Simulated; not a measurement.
The cell whose phonons are given is a generated cell of Ge: the first start was made by placing the elements on the sites of a structure type, and the end was not matched to a known phase here, so it may be hypothetical. Known forms of Ge include space group No. 227.

Phonons of a relaxed structure of Ge by density-functional perturbation theory (low response-accuracy setting, no LO–TO term) at Γ and zone-boundary points with q components 0 or ½ of the primitive reciprocal vectors. Computed with r2SCAN (plane waves to 500 eV, PAW, scalar-relativistic). Γ-centred k-mesh 20×20×20, Fermi–Dirac smearing 0.05 eV. The values are rounded to 5 cm⁻¹; in metals and narrow-gap cells they move by 10 % and more with mesh and smearing.

```
Ge
1.0
   -1.66956     1.66956     1.66956
    1.66956    -1.66956     1.66956
    1.66956     1.66956    -1.66956
Ge
1
Direct
  0.00000   0.00000   0.00000
```

Space group Im-3m (No. 229), bcc (W type).

| q | wavenumbers (cm⁻¹; i marks imaginary) |
|---|---|
| Γ | 0 (×3) |
| N (½, 0, 0) | 85i, 25i, 85 |
| H (½, ½, ½) | 90 (×3) |

Task: What do these wavenumbers say about the structure?

Result: It is dynamically unstable: imaginary modes at N (½, 0, 0) (85i cm⁻¹).

Task: The atoms are displaced along the most unstable mode at N (½, 0, 0) (largest move 0.15 Å) and cell and atoms are relaxed. What results?

Result: The pattern moves Ge by 1.00 (largest amplitude of each element, relative to the largest of all) and lowers the symmetry to Cmcm (No. 63) in a cell of 2 atoms. On relaxation it does not go back: it reaches P6/mmm (No. 191), AFLOW prototype A_hP1_191_a (A_f, as in Sn), 0.20 eV/atom below the parent; volume +0.3 %.

Ge is modelled in the hexagonal space group P6/mmm (No. 191), Pearson symbol hP1. Cell: a = 2.855 Å, b = 2.855 Å, c = 2.647 Å, α = 90.00°, β = 90.00°, γ = 120.00°. Ge on 1a sees 2 Ge at 2.647 Å and 6 Ge at 2.855 Å. (Neighbours: up to the widest gap in distance over summed covalent radii, below 1.35, at either atom.)

No spin polarisation in the result.
